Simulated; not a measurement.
Question: Each is relaxed and computed with PBE (plane waves, PAW). Which is the only metal?
A) BAs, P6_222 (B on 3d, As on 3c)
B) Al2O3, corundum
C) AlCrB, Cmcm (Al on 4c, B on 4c, Cr on 4c)
D) AlBN2, chalcopyrite

Answer: C, AlCrB, Cmcm (Al on 4c, B on 4c, Cr on 4c). AlCrB: metal; AlBN2: gap 2.89 eV (direct); Al2O3: gap 5.86 eV (direct); BAs: gap 0.48 eV (indirect). Typed or built starts, not in the databases checked: AlCrB, Cmcm (Al on 4c, B on 4c, Cr on 4c); AlBN2, chalcopyrite; BAs, P6_222 (B on 3d, As on 3c). Not the usual ambient phase: BAs, P6_222 (B on 3d, As on 3c). Began spin-polarised and lost the moments: AlCrB, Cmcm (Al on 4c, B on 4c, Cr on 4c). All cells were relaxed under the symmetry of their starts (and spin orders); stability against distortions was not tested throughout. Spin–orbit coupling is left out wherever it is not named.

Potentials: the earlier of the program's two PAW sets.
